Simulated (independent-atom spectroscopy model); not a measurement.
## X-ray reflectivity of Cr / CeO₂ / SiC / Si

Model calculation of the specular X-ray reflectivity by Parratt recursion with Névot-Croce roughness and Henke factors; no beam divergence or background; θ is the grazing angle of incidence, not 2θ. Photon energy 17479.3 eV; layers from the top.

| layer | density (g/cm³) | thickness (nm) | roughness of its top (nm) |
| --- | --- | --- | --- |
| Cr | 6.82 | 10 | 0.49 |
| CeO₂ | 6.7 | 39.5 | 0.24 |
| SiC | 2.93 | 4.44 | 0.39 |
| Si | 2.33 | substrate | 0.99 |

(θ (°), log₁₀ R): (0.060, -0.01), (0.070, -0.01), (0.080, -0.01), (0.090, -0.01), (0.100, -0.02), (0.110, -0.02), (0.120, -0.02), (0.130, -0.03), (0.140, -0.04), (0.150, -0.05), (0.160, -0.12), (0.170, -0.31), (0.180, -0.71), (0.190, -0.63), (0.200, -1.05), (0.210, -1.11), (0.220, -1.15), (0.230, -1.76), (0.240, -1.55), (0.250, -1.59), (0.260, -2.22), (0.270, -1.93), (0.280, -1.80), (0.290, -2.24), (0.300, -2.27), (0.310, -1.93), (0.320, -2.10), (0.330, -2.60), (0.340, -2.25), (0.350, -2.12), (0.360, -2.48), (0.370, -2.87), (0.380, -2.42), (0.390, -2.43), (0.400, -3.02), (0.410, -3.09), (0.420, -2.65), (0.430, -2.81), (0.440, -3.65), (0.450, -3.09), (0.460, -2.80), (0.470, -3.10), (0.480, -3.72), (0.490, -3.06), (0.500, -2.91), (0.510, -3.26), (0.520, -3.70), (0.530, -3.16), (0.540, -3.06), (0.550, -3.44)

The reflectivity stays below one half from 0.17° on. Away from its ends the grid shows 10 minima deeper than 0.02 in log₁₀ R, and log₁₀ R is -3.4 at 0.55°. Above the critical angle this step would barely resolve the fastest fringes.
